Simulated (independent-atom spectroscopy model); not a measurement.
# BaCaPrBiO₆: X-ray fluorescence

Material: BaCaPrBiO₆, density 6.304 g/cm³ (from a DFT-relaxed cell). Calculated with the Sherman equation for a thick sample under monochromatic light: primary fluorescence only, ideal detector. Only a fixed set of main lines is modelled (Kα, Kβ; from Sc Lℓ, Lη, Lα, Lβ1-4,6,15, Lγ1-3; from Gd Mα and Mβ, which are rough), and Siegbahn partners within 80 eV are merged at their weighted mean. Lines under 1 keV or 0.3 % are left out.

Input settings:

```yaml
task: "xrf"
elements: ["Ba", "Ca", "Pr", "Bi", "O"]
counts: [1, 1, 1, 1, 6]
density: 6.304   # g/cm^3
photon_energy: 17.479   # keV
incidence_angle: 90   # deg
take_off_angle: 30   # deg
```

Conditions: 17.479 keV photons, incidence 90°, take-off 30° from the surface.

| energy (keV) | assignment | relative intensity | depth (μm) |
| --- | --- | --- | --- |
| 2.422 | Bi Mα1,2 | 2.2 | 0.70 |
| 2.525 | Bi Mβ | 1.4 | 0.77 |
| 3.690 | Ca Kα1,2 | 0.60 | 1.0 |
| 4.465 | Ba Lα1,2 | 1.5 | 1.4 |
| 4.827 | Ba Lβ1 | 1.1 | 1.6 |
| 4.897 | Ba Lβ3,4 | 0.64 | 1.7 |
| 5.031 | Pr Lα1,2 | 3.0 | 1.8 |
| 5.157 | Ba Lβ2,15 | 0.33 | 1.9 |
| 5.489 | Pr Lβ1 | 1.8 | 1.8 |
| 5.497 | Pr Lβ4 | 0.36 | 1.8 |
| 5.593 | Pr Lβ3 | 0.57 | 1.9 |
| 5.851 | Pr Lβ2,15 | 0.52 | 1.9 |
| 6.327 | Pr Lγ1 | 0.31 | 1.8 |
| 9.419 | Bi Lℓ | 4.4 | 4.0 |
| 10.731 | Bi Lα2 | 11.1 | 5.2 |
| 10.839 | Bi Lα1 | 100.0 | 5.3 |
| 11.712 | Bi Lη | 2.0 | 6.2 |
| 12.480 | Bi Lβ6 | 1.9 | 7.1 |
| 12.691 | Bi Lβ4 | 6.9 | 7.3 |
| 12.976 | Bi Lβ2,15 | 30.5 | 7.6 |
| 13.024 | Bi Lβ1 | 90.0 | 7.6 |
| 13.211 | Bi Lβ3 | 8.0 | 7.8 |
| 15.248 | Bi Lγ1 | 19.1 | 7.8 |
| 15.582 | Bi Lγ2 | 2.0 | 8.1 |
| 15.709 | Bi Lγ3 | 2.4 | 8.3 |

The depth is the 1/e sampling depth of each line in this geometry.

No peak is listed for O: its lines are not excited, lie outside the range or fall under the cut.
